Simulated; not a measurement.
An input:

Input:
```yaml
crystal:
  lattice:
    - [-3.2306741264, 3.2306741264, 5.8678036626]
    - [3.2306741264, -3.2306741264, 5.8678036626]
    - [3.2306741264, 3.2306741264, -5.8678036626]
  atoms:
    - { symbol: Si, position: [0.25, 0.25, 0.0] }
    - { symbol: Si, position: [0.75, 0.75, 0.0] }
    - { symbol: Ta, position: [0.8149827927, 0.3149827927, 0.8296035501] }
    - { symbol: Ta, position: [0.3149827927, 0.4853792426, 0.5] }
    - { symbol: Ta, position: [0.4853792426, 0.9853792426, 0.1703964499] }
    - { symbol: Ta, position: [0.9853792426, 0.8149827927, 0.5] }
    - { symbol: Ta, position: [0.6850172073, 0.5146207574, 0.5] }
    - { symbol: Ta, position: [0.1850172073, 0.6850172073, 0.1703964499] }
    - { symbol: Ta, position: [0.0146207574, 0.1850172073, 0.5] }
    - { symbol: Ta, position: [0.5146207574, 0.0146207574, 0.8296035501] }
    - { symbol: Si, position: [0.8698693071, 0.3698693071, 0.2397386141] }
    - { symbol: Si, position: [0.3698693071, 0.1301306929, 0.5] }
    - { symbol: Si, position: [0.1301306929, 0.6301306929, 0.7602613859] }
    - { symbol: Si, position: [0.6301306929, 0.8698693071, 0.5] }
    - { symbol: Ta, position: [0.0, 0.0, 0.0] }
    - { symbol: Ta, position: [0.5, 0.5, 0.0] }
kpoints:
  mp_grid: { grid: [9, 9, 9] }
basis: { xc_grid: 2 }
hamiltonian:
  xc: lda
  pseudopotentials: { kind: paw }
scf:
  occupations: { method: gaussian, width: 0.05 }
relax:
  f_tol: 0.002
  max_steps: 60
  cell: { stress_tol: 0.015 }
output: { eigenvalues: true }
```

Question: How many symmetry operations and irreducible k-points will the run report?

Answer: 16 operations, 75 of 729 k-points.

Question: With a cutoff of 420 eV, how many plane waves at Γ?

Answer: 4779.

It took about 7 core-minutes (a rough figure) on shared server cores.

Space group I4/mcm. The workflow started from an entry of the Crystallography Open Database (COD). Its standing as an ambient phase is unchecked. The LDA relaxation kept the symmetry of its start; its stability against distortions is not shown here. No spin polarisation was allowed. Scalar-relativistic: spin–orbit coupling is off unless named, which matters more the heavier the elements.

Potentials: the later of the program's two PAW sets.

The program is a plane-wave DFT code.
